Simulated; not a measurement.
Relaxing lead (beta-Sn type)

Level of theory: DFT, LDA (PW92), plane waves (420 eV) with PAW, scalar-relativistic. The PAW files were generated under PBE, with cores re-solved for the functional.

k-point mesh 11×11×7, Fermi-Dirac smearing 0.1 eV, no spin polarisation. Cell and atoms relax.

Starting structure:

```cif
data_structure
_symmetry_space_group_name_H-M 'P 1'
_symmetry_Int_Tables_number 1
_cell_length_a 4.6663
_cell_length_b 4.6663
_cell_length_c 4.6663
_cell_angle_alpha 97.454
_cell_angle_beta 97.454
_cell_angle_gamma 137.779
_cell_volume 63.70
loop_
_atom_site_label
_atom_site_type_symbol
_atom_site_fract_x
_atom_site_fract_y
_atom_site_fract_z
_atom_site_occupancy
Pb1 Pb 0.00000 0.00000 0.00000 1
Pb2 Pb 0.75000 0.25000 0.50000 1
```

**Question.** What cell does the relaxation end in?

**Answer.** C2/c with a = 3.266 Å, b = 8.498 Å, c = 4.597 Å, β = 109.08°; 30.14 Å³ per atom against 31.85 at the start (-5.3 %).

The cell has left the beta-Sn structure type; it ends in C2/c.

**Question.** How much energy does the relaxation gain?

**Answer.** 14.8 meV per atom.

The k-point mesh keeps fewer symmetry operations than the starting structure has, so the cell can leave it.

Run time: the run behind this (2 atoms in its input) took 26 s of wall time on 2 threads of Arm Neoverse V2. The host was shared, so the time is rough. The program was a development build.
